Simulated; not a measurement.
AlV2C in space group P6_3/mmc (No. 194; Al on 2d, V on 4f, C on 2a) is relaxed with DFT-PBEsol with PAW potentials. What lattice parameters of the conventional cell result?

a = 2.879 Å, c = 13.021 Å.

Give the free coordinates with the occupied sites.

In one choice of origin and axes:

| atom | site | symmetry | x | y | z |
|---|---|---|---|---|---|
| Al | 2d | -6m2 | 0.6667 | 0.3333 | 0.2500 |
| V | 4f | 3m. | 0.3333 | 0.6667 | 0.0851 |
| C | 2a | -3m. | 0.0000 | 0.0000 | 0.0000 |

Is it a metal or does it have a gap at this level?

No gap at this level.

The cell was relaxed with PBEsol under the symmetry of its start. The workflow began spin-polarised and lost its moments.

Potentials: the later of the program's two PAW sets.
